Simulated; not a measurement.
The end point of a relaxation of Hf. Space group P6₃/mmc (No. 194), hcp (Mg type). Computed with PBEsol (plane waves to 420 eV, PAW, scalar-relativistic).

```xyz
2
Lattice="3.1591 0.0000 0.0000 -1.5795 2.7358 0.0000 0.0000 0.0000 4.9999" Properties=species:S:1:pos:R:3 pbc="T T T"
Hf     1.5795     0.9119     3.7499
Hf     0.0000     1.8239     1.2500
```

- Volume per atom: 21.61 Å³
- Band gap: no gap (metallic)
- Density of states at the Fermi level: about 0.70 states/eV/atom (0.05 eV Fermi–Dirac broadening, 17×17×9 k-mesh)
- Shortest distances: Hf–Hf 3.09 Å
- k-mesh: 17×17×9

No spin polarisation in the result.

The run could not lose the symmetry of its start.
